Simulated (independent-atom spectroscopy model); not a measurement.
# YNiBC: calculated X-ray and electron spectroscopy data

Density 5.821 g/cm³ (from a DFT-relaxed cell); formula mass 170 g/mol; mass fractions Y 52.2 %, Ni 34.4 %, B 6.3 %, C 7.0 %.

**Core-loss edges.** Calculated core-loss signals from Born partial cross sections, each subshell integrated from its own tabulated edge; fine structure, white lines and giant resonances are missing. Listed are K, p, d and f edges from 35 to 3200 eV; where a pair is split by more than 0.35 of the window only the lower edge is given, and overlap of windows is ignored.

Conditions: 200 keV beam, collection semi-angle 10 mrad, window 200 eV.

| edge (eV) | assignment | relative intensity | cross section (b) |
| --- | --- | --- | --- |
| 66 | Ni M2,3 | 45.2 | 34000 |
| 156 | Y M4,5 | 100.0 | 75200 |
| 188 | B K | 17.6 | 13200 |
| 284 | C K | 8.9 | 6680 |
| 299 | Y M2,3 | 9.3 | 6990 |
| 853 | Ni L2,3 | 3.2 | 2420 |
| 2080 | Y L3 | 0.20 | 148 |

**Electron-excited X-ray lines.** Line intensities are computed for a thin foil, without absorption or detector efficiency. Only a fixed set of main lines is modelled (Kα, Kβ; from Sc Lℓ, Lη, Lα, Lβ1-4,6,15, Lγ1-3; from Gd Mα and Mβ, which are rough), and Siegbahn partners within 80 eV are merged at their weighted mean. Lines under 0.5 % are left out.

Conditions: 300 keV beam, spectrum up to 20 keV.

```
energy (keV)  assignment  relative intensity
       0.183     B Kα1,2                28.3
       0.277     C Kα1,2                36.7
       0.743       Ni Lℓ                 6.5
       0.760       Ni Lη                 1.6
       0.851    Ni Lα1,2                86.7
       0.868      Ni Lβ1                23.9
       0.940    Ni Lβ3,4                 4.6
       1.686        Y Lℓ                 3.9
       1.762        Y Lη                 1.5
       1.922     Y Lα1,2               100.0
       1.996       Y Lβ1                42.7
       2.035       Y Lβ6                0.61
       2.068     Y Lβ3,4                 6.4
       2.078    Y Lβ2,15                0.51
       2.347     Y Lγ2,3                0.87
       7.472    Ni Kα1,2                98.2
       8.265    Ni Kβ1,3                13.3
      14.933     Y Kα1,2                60.8
      16.734     Y Kβ1,3                 9.8
      17.013       Y Kβ2                 1.3
```

**Photon attenuation.** Mixture-rule values, computed from tabulated elemental coefficients (Elam et al. 2002): photoabsorption, coherent and incoherent scattering.

```
hν (keV)  μ/ρ (cm²/g)  half-value layer (mm)  photo (%)  coherent (%)  incoherent (%)
    3.41        801.7                0.00149       99.5           0.5             0.0
       5        294.5                0.00404       99.0           1.0             0.0
      15        36.36                 0.0327       97.0           2.7             0.3
      20        46.90                 0.0254       98.3           1.4             0.2
     100       0.6444                   1.85       72.4           8.0            19.6
   122.1       0.4154                   2.87       61.9           8.6            29.4
   140.5       0.3159                   3.77       53.5           8.8            37.7
     487      0.08745                   13.6        5.6           2.9            91.5
   661.7      0.07399                   16.1        3.1           1.9            95.0
     667      0.07368                   16.2        3.0           1.9            95.1
```

**Photoelectron survey.** Peak areas are calculated for a homogeneous solid (computed cross sections, dipole angular factors, TPP-2M paths, tabulated binding energies of the elements, no chemical shifts). The TPP-2M gap parameter is set to 0, which shortens the paths if the solid is an insulator. Listed are full shells bound by more than 14 eV, with kinetic energy above 150 eV and area above 1 % of the strongest (a doublet is listed only if both partners pass the cuts on binding and kinetic energy, and then whole if its stronger partner passes 1 %); Auger lines and the 2s levels of N, O and F are left out, and shallow levels are bands in real solids.

Conditions: photon energy 1486.7 eV, 90° between source and analyser.

```csv
binding energy (eV),assignment,relative intensity
23.1,Y 4p3/2,8.2
24.4,Y 4p1/2,4.2
43.8,Y 4s,4.7
66.2,Ni 3p3/2,18.9
68.0,Ni 3p1/2,9.8
110.8,Ni 3s,12.3
155.8,Y 3d5/2,40.7
157.7,Y 3d3/2,28.1
188.0,B 1s,6.4
284.2,C 1s,12.4
298.8,Y 3p3/2,55.1
310.6,Y 3p1/2,28.0
392.0,Y 3s,23.3
852.7,Ni 2p3/2,100.0
870.0,Ni 2p1/2,50.6
1008.6,Ni 2s,33.3
```
